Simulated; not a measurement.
SmGa2:
```xyz
3
Lattice="4.4472 0.0000 0.0000 -2.2236 3.8514 0.0000 0.0000 0.0000 3.6781" Properties=species:S:1:pos:R:3 pbc="T T T"
Sm     0.0000     0.0000     0.0000
Ga     0.0000     2.5676     1.8391
Ga     2.2236     1.2838     1.8391
```
The run is spin-polarised, in the one order tried: ferromagnetic.

This is the PBEsol-relaxed structure. It is far from the measured cell (a = 4.235 Å, c = 4.183 Å): much too short along c and too wide in the plane, so the results below belong to this distorted cell, not to the measured one.

Problem. All from the unnamed program at the PBEsol level (PAW), unless another level is named. Give the Bader charges.

Solution. Sm +1.09, Ga -0.54 e.

Space group P6/mmm. The workflow started from an entry of the Crystallography Open Database (COD). Its standing as an ambient phase is unchecked. The PBEsol relaxation kept the symmetry of its start; its stability against distortions is not shown here. Magnetic state: ferromagnetic, the only order run, not a proven ground state. The cell computed holds one magnetic atom, so no antiferromagnetic order was within reach. The 4f shell is in the valence, and the state reached may lie above the lowest one. The program gave a warning on the electronic state, which may not be the lowest. No Hubbard U is applied. The spin moment is 6.05 μB per cell in this run, against five unpaired electrons in a Sm³⁺ ion, so the moment is not that of trivalent samarium. Spin–orbit coupling is left out wherever it is not named.

Potentials: the later of the program's two PAW sets.
